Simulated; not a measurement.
A trial cell of Ta$_{2}$C was relaxed with PBEsol (plane waves to 420 eV, PAW, scalar-relativistic).

Before: Immm (No. 71), oI6; a = 2.8431 Å, b = 4.0489 Å, c = 8.5294 Å, α = β = γ = 90.00°.

After relaxation:

Simulated powder pattern, Co Kα, λ = 1.79026 Å (kinematic, ideal powder, no thermal factors, no anomalous dispersion; the 24 strongest lines at most, above 1 %, up to 2θ = 90°):

```tsv
2θ (°)	I/Imax (%)
38.67	100
41.81	44
49.20	80
53.61	51
66.50	18
70.21	43
79.25	17
88.83	1.5
89.04	19
```

Question: Identify the relaxed structure from its pattern: crystal system, space group and cell.

Answer: Tetragonal, I4/mmm (No. 139), tI6; a = 2.8072 Å, b = 2.8072 Å, c = 10.0345 Å, α = 90.00°, β = 90.00°, γ = 90.00°. Sites: C 2a (0.000, 0.000, 0.000); Ta 4e (0.000, 0.000, 0.369).

Question: Index the strongest lines.

Answer: 38.67° (101), 41.81° (004), 49.20° (103), 53.61° (110), 70.21° (114).

No spin polarisation in the result.

The run could not lower the symmetry of its start; a shaken copy of this end point relaxes with PBEsol to P-3m1 (No. 164), 0.86 eV/atom lower.

The relaxed structure here is a generated cell of Ta2C: the first start was made by placing the elements on the sites of a structure type, and the end was not matched to a known phase here, so it may be hypothetical. Known forms of Ta2C include space group No. 164.
